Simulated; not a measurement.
BaAg$_{2}$SnSe$_{4}$:
```cif
data_Ag2BaSe4Sn
_chemical_formula_sum 'Ba1 Ag2 Sn1 Se4'
_space_group_name_H-M_alt 'P 1'
_space_group_IT_number 1
_cell_length_a 6.59512
_cell_length_b 6.59512
_cell_length_c 6.59512
_cell_angle_alpha 115.292
_cell_angle_beta 111.616
_cell_angle_gamma 101.794
loop_
_space_group_symop_operation_xyz
  'x, y, z'
loop_
_atom_site_label
_atom_site_type_symbol
_atom_site_fract_x
_atom_site_fract_y
_atom_site_fract_z
_atom_site_occupancy
Ba1 Ba 0.00000 0.00000 0.00000 1
Ag1 Ag 0.32227 0.82227 0.50000 1
Ag2 Ag 0.67773 0.17773 0.50000 1
Sn1 Sn 0.50000 0.50000 0.00000 1
Se1 Se 0.52216 0.52975 0.40626 1
Se2 Se 0.12349 0.11591 0.59374 1
Se3 Se 0.47784 0.88409 0.00758 1
Se4 Se 0.87651 0.47025 0.99242 1
```

Relaxed with PBEsol.

### Question
Which orbitals make up the states near the Fermi level in PBEsol in a plane-wave PAW code?

### Answer
Within 0.5 eV of the Fermi level: Se 4p 51 %, Sn 5s 22 %, Ag 5s 5 %, outside the projected shells 11 %. Projections are on Löwdin-orthogonalised atomic valence shells; empty p or d shells of many metals are not among them.

### Question
Tabulate the density of states.

### Answer
States/eV per cell of 8 atoms, in 0.25 eV bins, energy from the Fermi level.

```tsv
E (eV)	total	Se 4p	Ag 4d	Sn 5p
-7.85	0.41	0.14	0.01	0.00
-7.60	0.00	0.00	0.00	0.00
-7.35	0.00	0.00	0.00	0.00
-7.10	0.00	0.00	0.00	0.00
-6.85	0.00	0.00	0.00	0.00
-6.60	0.00	0.00	0.00	0.00
-6.35	0.00	0.00	0.00	0.00
-6.10	0.05	0.03	0.01	0.01
-5.85	9.84	4.62	3.50	0.67
-5.60	7.09	2.79	3.47	0.39
-5.35	8.98	3.16	4.73	0.76
-5.10	5.67	1.87	3.17	0.38
-4.85	15.71	2.84	11.96	0.26
-4.60	18.90	3.50	14.10	0.33
-4.35	14.43	3.37	10.07	0.47
-4.10	9.78	2.56	6.19	0.55
-3.85	7.69	1.88	4.98	0.38
-3.60	9.46	3.86	4.26	0.63
-3.35	7.25	3.85	2.33	0.43
-3.10	6.23	3.79	1.65	0.22
-2.85	7.64	5.14	1.61	0.23
-2.60	8.15	6.19	1.20	0.09
-2.35	7.94	6.32	1.06	0.06
-2.10	8.85	7.17	1.03	0.12
-1.85	5.52	4.30	0.76	0.08
-1.60	1.93	1.23	0.42	0.03
-1.35	3.25	2.02	0.75	0.05
-1.10	1.88	1.16	0.45	0.04
-0.85	0.91	0.54	0.22	0.03
-0.60	0.49	0.30	0.12	0.02
-0.35	0.27	0.17	0.06	0.01
-0.10	0.09	0.06	0.02	0.00
0.15	0.21	0.09	0.01	0.00
0.40	4.22	2.11	0.09	0.11
0.65	3.56	1.88	0.07	0.10
0.90	0.01	0.01	0.00	0.00
1.15	1.06	0.24	0.04	0.10
1.40	4.85	1.27	0.19	0.45
1.65	2.20	0.46	0.05	0.48
1.90	4.17	0.63	0.05	1.03
2.15	5.75	0.87	0.06	1.58
2.40	4.99	0.72	0.04	1.30
2.65	5.54	0.70	0.04	1.16
2.90	5.80	0.65	0.04	0.95
3.15	6.09	0.76	0.04	1.08
3.40	5.28	0.66	0.04	0.82
3.65	7.67	0.84	0.04	0.95
3.90	7.39	0.75	0.03	0.81
4.15	6.78	0.61	0.02	0.57
4.40	7.72	0.65	0.02	0.62
4.65	5.34	0.43	0.01	0.34
```

Space group I222. The first step of the workflow began from a Materials Project structure, measured or hypothetical; the Crystallography Open Database files this formula in space group No. 23, but the cells were not matched. Its standing as an ambient phase is unchecked. The cell was relaxed with PBEsol under the symmetry of its start; its stability against distortions is not shown here. The run is not spin-polarised. Spin–orbit coupling is left out wherever it is not named.

Potentials: the later of the program's two PAW sets.
